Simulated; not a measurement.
GdSi₂Ni₂ in space group I4/mmm (No. 139; Gd on 2a, Si on 4e, Ni on 4d), the unnamed program at the PBE level (PAW), all energies at zero smearing, with the estimated change up to a 700 eV cutoff added, with one set of potentials and settings (totals compare only within such a set). Cell of 5 atoms (1 Gd, 2 Si, 2 Ni): -22287.495 eV.

| element | reference phase | E (eV/atom) |
|---|---|---|
| Gd | P6_3/mmc, 2 atoms in the cell, antiferromagnetic (real Gd orders ferromagnetically) | -9332.2281 |
| Si | Fd-3m, 2 atoms in the cell | -635.8096 |
| Ni | Fm-3m, 1 atoms in the cell, spin-polarised | -5839.7239 |

Formation energy per atom, worked out: (-22287.495 − 1×(-9332.2281) − 2×(-635.8096) − 2×(-5839.7239))/5 = -0.840 eV/atom (-81 kJ per mol of atoms), at 0 K, without zero-point energy or fitted corrections.

The first step of the workflow began from a Materials Project structure, measured or hypothetical; the Crystallography Open Database copy checked does not list it. Whether it is the stable phase at ambient conditions was not checked. Symmetry was held in the PBE relaxation; its stability against distortions is not shown here. The final state is ferromagnetic, chosen from 4 collinear starts compared on coarse meshes (ties went to the first, and starts can fall back to one state). Two of the doubled-cell magnetic orders came out slightly lower on those meshes, so ferromagnetism is not shown to be the ground state. Caveat: open 4f shells can settle in a state that is not the lowest. No Hubbard U is applied. The references are the lowest solids computed at this level, not always the standard phases. Spin–orbit coupling is left out wherever it is not named.

Potentials: the later of the program's two PAW sets.
